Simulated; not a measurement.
Total density of states per atom from DFT-r²SCAN with PAW potentials, in 0.25 eV bins, energy from the Fermi level:

(E (eV), states/eV/atom): (-7.85, 0.17); (-7.60, 0.25); (-7.35, 0.36); (-7.10, 0.39); (-6.85, 0.25); (-6.60, 0.33); (-6.35, 0.45); (-6.10, 0.32); (-5.85, 0.46); (-5.60, 0.39); (-5.35, 0.42); (-5.10, 0.55); (-4.85, 0.78); (-4.60, 0.49); (-4.35, 0.38); (-4.10, 0.44); (-3.85, 0.35); (-3.60, 0.32); (-3.35, 0.29); (-3.10, 0.42); (-2.85, 0.45); (-2.60, 0.69); (-2.35, 0.36); (-2.10, 0.49); (-1.85, 0.65); (-1.60, 0.46); (-1.35, 0.38); (-1.10, 0.21); (-0.85, 0.19); (-0.60, 0.18); (-0.35, 0.18); (-0.10, 0.13); (0.15, 0.24); (0.40, 0.21); (0.65, 0.22); (0.90, 0.30); (1.15, 0.40); (1.40, 0.46); (1.65, 0.46); (1.90, 0.49); (2.15, 0.50); (2.40, 0.57); (2.65, 0.57); (2.90, 0.73); (3.15, 0.58); (3.40, 0.68); (3.65, 0.67); (3.90, 0.55); (4.15, 0.36); (4.40, 0.33); (4.65, 0.50)

Task: Which compound is it?
(A) PrAu, Cmcm (Pr on 4c, Au on 4c)
(B) AlBW, Cmcm (W on 4c, Al on 4c, B on 4c)
(C) GeW, P-6m2 (W on 1a, Ge on 1f)
(D) LuB2Os3, P6/mmm (B on 2c, Os on 3g, Lu on 1a)

Result: B, AlBW, Cmcm (W on 4c, Al on 4c, B on 4c). Within 0.5 eV of the Fermi level: W 5d 73 %, Al 3p 12 %, B 2p 9 %. Projections are on Löwdin-orthogonalised atomic valence shells; empty p or d shells of many metals are not among them.

The workflow started from an entry of the Crystallography Open Database (COD, 293 K). Whether it is the stable phase at ambient conditions was not checked. Symmetry was held in the r²SCAN relaxation; whether a distortion lowers the energy is not shown. No spin polarisation was allowed. Scalar-relativistic: spin–orbit coupling is off unless named, which matters more the heavier the elements.

Potentials: the later of the program's two PAW sets.
